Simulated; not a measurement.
Input, command and steps of a relaxation.

```yaml
crystal:
  lattice:
    - [5.6823897643, 0.0, 0.0]
    - [-2.8411948822, 4.9210938901, 0.0]
    - [0.0, 0.0, 5.4455720841]
  atoms:
    - { symbol: Rb, position: [0.3333333333, 0.6666666667, 0.5] }
    - { symbol: Rb, position: [0.6666666667, 0.3333333333, 0.5] }
    - { symbol: H, position: [0.373, 0.0, 0.2899] }
    - { symbol: H, position: [0.0, 0.373, 0.2899] }
    - { symbol: H, position: [0.627, 0.627, 0.2899] }
    - { symbol: H, position: [0.0, 0.627, 0.7101] }
    - { symbol: H, position: [0.627, 0.0, 0.7101] }
    - { symbol: H, position: [0.373, 0.373, 0.7101] }
    - { symbol: Pt, position: [0.0, 0.0, 0.0] }
basis:
  ecutwfc: 420
kpoints:
  mp_grid: { grid: [6, 6, 4] }
hamiltonian:
  xc: pbe
scf:
  occupations: { method: gaussian, width: 0.1 }
  lower_state_search: "off"
output:
  forces: true
  stress: true
  eigenvalues: true
relax:
  adjacent_minimum: "off"
  f_tol: 0.04
  max_steps: 70
  cell: { stress_tol: 0.4 }
```

```bash
dft run input.yaml --threads 1 --pin off --max-ram 2560MiB --backend cpu --events-out ev --progress --plain --runs-dir out
```

Computed with DFT PBE, scalar-relativistic, plane waves, PAW.

Of 10 frames 10 are shown, positions in Å and forces in eV/Å; the SCF threshold varies from step to step. Steps run on the plane waves of an earlier cell, with a Pulay correction in the pressure. The basis is chosen afresh for the last frame, the zero of the energies, and at times for earlier ones too; energy and pressure step there, also at an unchanged geometry.

```xyz
9
Lattice="5.6824 0.0000 0.0000 -2.8412 4.9211 0.0000 0.0000 0.0000 5.4456" Properties=species:S:1:pos:R:3:forces:R:3 pbc="T T T" step=1 free_energy_over_end_meV_per_atom=1728.87 pressure_GPa=1.90
Rb    0.0000    3.2807    2.7228    0.0000    0.0000    0.0000
Rb    2.8412    1.6404    2.7228    0.0000    0.0000    0.0000
H     2.1195    0.0000    1.5787   -1.9193    0.0000   -1.9013
H    -1.0598    1.8356    1.5787    0.9596   -1.6621   -1.9013
H     1.7814    3.0855    1.5787    0.9596    1.6621   -1.9013
H    -1.7814    3.0855    3.8669   -0.9596    1.6621    1.9013
H     3.5629    0.0000    3.8669    1.9193    0.0000    1.9013
H     1.0598    1.8356    3.8669   -0.9596   -1.6621    1.9013
Pt    0.0000    0.0000    0.0000    0.0000    0.0000    0.0000
9
Lattice="5.7212 0.0000 0.0000 -2.8606 4.9547 0.0000 0.0000 0.0000 5.4102" Properties=species:S:1:pos:R:3:forces:R:3 pbc="T T T" step=2 free_energy_over_end_meV_per_atom=1350.33 pressure_GPa=-2.27
Rb    0.0000    3.3031    2.7051    0.0000    0.0000    0.0000
Rb    2.8606    1.6516    2.7051    0.0000    0.0000    0.0000
H     1.9908    0.0000    1.4319   -2.2272    0.0000   -1.9549
H    -0.9954    1.7241    1.4319    1.1136   -1.9289   -1.9549
H     1.8652    3.2306    1.4319    1.1136    1.9289   -1.9549
H    -1.8652    3.2306    3.9783   -1.1136    1.9289    1.9549
H     3.7304    0.0000    3.9783    2.2272    0.0000    1.9549
H     0.9954    1.7241    3.9783   -1.1136   -1.9289    1.9549
Pt    0.0000    0.0000    0.0000    0.0000    0.0000    0.0000
9
Lattice="5.7036 0.0000 0.0000 -2.8518 4.9395 0.0000 0.0000 0.0000 5.3393" Properties=species:S:1:pos:R:3:forces:R:3 pbc="T T T" step=3 free_energy_over_end_meV_per_atom=939.24 pressure_GPa=-5.37
Rb    0.0000    3.2930    2.6696    0.0000    0.0000    0.0000
Rb    2.8518    1.6465    2.6696    0.0000    0.0000    0.0000
H     1.8344    0.0000    1.2881   -2.4324    0.0000   -1.9462
H    -0.9172    1.5886    1.2881    1.2162   -2.1065   -1.9462
H     1.9346    3.3508    1.2881    1.2162    2.1065   -1.9462
H    -1.9346    3.3508    4.0512   -1.2162    2.1065    1.9462
H     3.8692    0.0000    4.0512    2.4324    0.0000    1.9462
H     0.9172    1.5886    4.0512   -1.2162   -2.1065    1.9462
Pt    0.0000    0.0000    0.0000    0.0000    0.0000    0.0000
9
Lattice="5.6572 0.0000 0.0000 -2.8286 4.8993 0.0000 0.0000 0.0000 5.2475" Properties=species:S:1:pos:R:3:forces:R:3 pbc="T T T" step=4 free_energy_over_end_meV_per_atom=517.66 pressure_GPa=-6.64
Rb    0.0000    3.2662    2.6238    0.0000    0.0000    0.0000
Rb    2.8286    1.6331    2.6238    0.0000    0.0000    0.0000
H     1.6658    0.0000    1.1505   -2.3819    0.0000   -1.7838
H    -0.8329    1.4427    1.1505    1.1910   -2.0628   -1.7838
H     1.9957    3.4566    1.1505    1.1910    2.0628   -1.7838
H    -1.9957    3.4566    4.0970   -1.1910    2.0628    1.7838
H     3.9914    0.0000    4.0970    2.3819    0.0000    1.7838
H     0.8329    1.4427    4.0970   -1.1910   -2.0628    1.7838
Pt    0.0000    0.0000    0.0000    0.0000    0.0000    0.0000
9
Lattice="5.5798 0.0000 0.0000 -2.7899 4.8322 0.0000 0.0000 0.0000 5.1258" Properties=species:S:1:pos:R:3:forces:R:3 pbc="T T T" step=5 free_energy_over_end_meV_per_atom=155.14 pressure_GPa=-3.87
Rb    0.0000    3.2215    2.5629    0.0000    0.0000    0.0000
Rb    2.7899    1.6107    2.5629    0.0000    0.0000    0.0000
H     1.4842    0.0000    1.0214   -1.6334    0.0000   -1.1937
H    -0.7421    1.2854    1.0214    0.8167   -1.4146   -1.1937
H     2.0478    3.5469    1.0214    0.8167    1.4146   -1.1937
H    -2.0478    3.5469    4.1045   -0.8167    1.4146    1.1937
H     4.0956    0.0000    4.1045    1.6334    0.0000    1.1937
H     0.7421    1.2854    4.1045   -0.8167   -1.4146    1.1937
Pt    0.0000    0.0000    0.0000    0.0000    0.0000    0.0000
9
Lattice="5.5694 0.0000 0.0000 -2.7847 4.8233 0.0000 0.0000 0.0000 4.9808" Properties=species:S:1:pos:R:3:forces:R:3 pbc="T T T" step=6 free_energy_over_end_meV_per_atom=42.64 pressure_GPa=5.50
Rb    0.0000    3.2155    2.4904    0.0000    0.0000    0.0000
Rb    2.7847    1.6078    2.4904    0.0000    0.0000    0.0000
H     1.3190    0.0000    0.8985    0.6544    0.0000    0.4502
H    -0.6595    1.1423    0.8985   -0.3272    0.5668    0.4502
H     2.1252    3.6809    0.8985   -0.3272   -0.5668    0.4502
H    -2.1252    3.6809    4.0823    0.3272   -0.5668   -0.4502
H     4.2504    0.0000    4.0823   -0.6544    0.0000   -0.4502
H     0.6595    1.1423    4.0823    0.3272    0.5668   -0.4502
Pt    0.0000    0.0000    0.0000    0.0000    0.0000    0.0000
9
Lattice="5.8457 0.0000 0.0000 -2.9229 5.0625 0.0000 0.0000 0.0000 4.8894" Properties=species:S:1:pos:R:3:forces:R:3 pbc="T T T" step=7 free_energy_over_end_meV_per_atom=6.71 pressure_GPa=0.23
Rb    0.0000    3.3750    2.4447    0.0000    0.0000    0.0000
Rb    2.9229    1.6875    2.4447    0.0000    0.0000    0.0000
H     1.3744    0.0000    0.9259   -0.1997    0.0000   -0.1029
H    -0.6872    1.1902    0.9259    0.0999   -0.1730   -0.1029
H     2.2357    3.8723    0.9259    0.0999    0.1730   -0.1029
H    -2.2357    3.8723    3.9635   -0.0999    0.1730    0.1029
H     4.4714    0.0000    3.9635    0.1997    0.0000    0.1029
H     0.6872    1.1902    3.9635   -0.0999   -0.1730    0.1029
Pt    0.0000    0.0000    0.0000    0.0000    0.0000    0.0000
9
Lattice="6.0227 0.0000 0.0000 -3.0114 5.2158 0.0000 0.0000 0.0000 4.7710" Properties=species:S:1:pos:R:3:forces:R:3 pbc="T T T" step=8 free_energy_over_end_meV_per_atom=0.67 pressure_GPa=0.36
Rb    0.0000    3.4772    2.3855    0.0000    0.0000    0.0000
Rb    3.0114    1.7386    2.3855    0.0000    0.0000    0.0000
H     1.3494    0.0000    0.9363    0.0641    0.0000    0.0428
H    -0.6747    1.1686    0.9363   -0.0321    0.0555    0.0428
H     2.3367    4.0473    0.9363   -0.0321   -0.0555    0.0428
H    -2.3367    4.0473    3.8348    0.0321   -0.0555   -0.0428
H     4.6734    0.0000    3.8348   -0.0641    0.0000   -0.0428
H     0.6747    1.1686    3.8348    0.0321    0.0555   -0.0428
Pt    0.0000    0.0000    0.0000    0.0000    0.0000    0.0000
9
Lattice="6.0323 0.0000 0.0000 -3.0161 5.2241 0.0000 0.0000 0.0000 4.7803" Properties=species:S:1:pos:R:3:forces:R:3 pbc="T T T" step=9 free_energy_over_end_meV_per_atom=0.55 pressure_GPa=0.06
Rb    0.0000    3.4827    2.3901    0.0000    0.0000    0.0000
Rb    3.0161    1.7414    2.3901    0.0000    0.0000    0.0000
H     1.3537    0.0000    0.9380    0.0058    0.0000    0.0041
H    -0.6768    1.1723    0.9380   -0.0029    0.0050    0.0041
H     2.3393    4.0518    0.9380   -0.0029   -0.0050    0.0041
H    -2.3393    4.0518    3.8422    0.0029   -0.0050   -0.0041
H     4.6786    0.0000    3.8422   -0.0058    0.0000   -0.0041
H     0.6768    1.1723    3.8422    0.0029    0.0050   -0.0041
Pt    0.0000    0.0000    0.0000    0.0000    0.0000    0.0000
9
Lattice="6.0323 0.0000 0.0000 -3.0161 5.2241 0.0000 0.0000 0.0000 4.7803" Properties=species:S:1:pos:R:3:forces:R:3 pbc="T T T" step=10 free_energy_over_end_meV_per_atom=0.00 pressure_GPa=0.09
Rb    0.0000    3.4827    2.3901    0.0000    0.0000    0.0000
Rb    3.0161    1.7414    2.3901    0.0000    0.0000    0.0000
H     1.3537    0.0000    0.9380    0.0051    0.0000    0.0041
H    -0.6768    1.1723    0.9380   -0.0026    0.0044    0.0041
H     2.3393    4.0518    0.9380   -0.0026   -0.0044    0.0041
H    -2.3393    4.0518    3.8422    0.0026   -0.0044   -0.0041
H     4.6786    0.0000    3.8422   -0.0051    0.0000   -0.0041
H     0.6768    1.1723    3.8422    0.0026    0.0044   -0.0041
Pt    0.0000    0.0000    0.0000    0.0000    0.0000    0.0000
```

The start puts this composition into another compound's structure type, which needn't suit it. At the end the space group is P-31m (tolerance 0.05 Å).

The run took 67 s on 1 thread of Arm Neoverse V1, with other jobs on the host, peak memory 0.43 GiB.

The k mesh is coarse. Spin–orbit coupling is left out, which can shift energies with elements as heavy as these.